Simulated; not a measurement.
AlIr:
```cif
data_AlIr
_chemical_formula_sum 'Al1 Ir1'
_space_group_name_H-M_alt 'P 1'
_space_group_IT_number 1
_cell_length_a 2.98936
_cell_length_b 2.98936
_cell_length_c 2.98936
_cell_angle_alpha 90.000
_cell_angle_beta 90.000
_cell_angle_gamma 90.000
loop_
_space_group_symop_operation_xyz
  'x, y, z'
loop_
_atom_site_label
_atom_site_type_symbol
_atom_site_fract_x
_atom_site_fract_y
_atom_site_fract_z
_atom_site_occupancy
Al1 Al 0.00000 0.00000 0.00000 1
Ir1 Ir 0.50000 0.50000 0.50000 1
```

Relaxed with PBEsol.

Decompose the optical modes at the zone centre into irreducible representations, and say which are infrared and Raman allowed.

Point group m-3m: Γ_opt = T1u. Infrared: T1u. Raman: none.

Assign frequencies (DFPT, the unnamed program at the PBEsol level (PAW)).

T1u 292 cm⁻¹.

Space group Pm-3m (CsCl type). The workflow started from a Materials Project entry (that database holds measured and hypothetical structures alike); the Crystallography Open Database copy checked does not list it. With Al and Ir taken as one species the cell has the higher symmetry Im-3m, so it may be an ordered model of a mixed-site phase. Its standing as an ambient phase is unchecked. The cell was relaxed with PBEsol under the symmetry of its start; of distortions, only those at the zone centre were tested. No spin polarisation was allowed. As this level gives no gap, phonon frequencies hold no LO–TO term and depend on the k-mesh and smearing (Fermi–Dirac, 0.1 eV here). Scalar-relativistic: spin–orbit coupling is off unless named, which matters more the heavier the elements.

Potentials: the later of the program's two PAW sets.
